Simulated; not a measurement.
Theory: DFT PBE, scalar-relativistic, plane waves, PAW. The final run on the 4-atom cell used 420 eV, a Γ-centred 10×10×6 mesh, 0.02 eV smearing and no spin polarisation.

The zero of energy is the elements' standard structures at the same level; no fitted shifts are applied. The references include grey tin.

**Question.** Propose a candidate for a monoclinic narrow-gap semiconductor made of S, Se and Sn, with a gap near 0.5 eV, a formation energy near −0.43 eV/atom and a density near 5.3 g/cm³, in a cell of 4 atoms.

**Answer.** Sn2SeS, space group Pm (No. 6). Around Sn on its first site lie 2 S at 2.75 Å, 1 Se at 2.76 Å and 2 S at 3.34 Å; around Sn on its second site lie 1 S at 2.61 Å, 2 Se at 2.91 Å and 2 Se at 3.14 Å; Se has 3 Sn at 2.76–2.91 Å and 2 Sn at 3.14 Å; S has 3 Sn at 2.61–2.75 Å.

```
CELL_PARAMETERS angstrom
4.34134 0.00000 0.00000
0.00000 4.18085 0.00000
-2.06036 0.00000 5.96466
ATOMIC_POSITIONS crystal
Sn 0.94090 0.50000 0.00114
Sn 0.61992 0.00000 0.48836
Se 0.06871 0.50000 0.45846
S 0.37047 0.00000 0.05205
```

- Volume per atom: 27.1 Å³
- Density: 5.3 g/cm³
- Energy over the elements: −0.430 eV/atom
- Gap on the 10×10×6 mesh of the 4-atom cell: 0.47 eV

The structure comes from a generated guess, relaxed at this level; another structure or a mixture of phases may lie lower. Other answers may fit too; this one was computed.

Weakly bound directions are ill-defined at this level, which has no dispersion term. Kohn–Sham gaps at this level usually fall short of measured ones. The reference forms of S and Se are held partly by dispersion forces, which this level lacks. A structure relaxed within its symmetry needn't be a true minimum.

Wall-clock times with 4 atoms in the input, where recorded: PBE single point, 4.1 s; PBE cell relaxation, 56 s. They ran on one thread of Intel Xeon 6975P-C (Granite Rapids). Launch command: `dft run input.yaml --threads 1 --pin off --max-ram 3072MiB --backend cpu --events-out ev --progress --plain --runs-dir out`. This isn't a like-for-like benchmark. The hosts were shared, and the program was a development build.
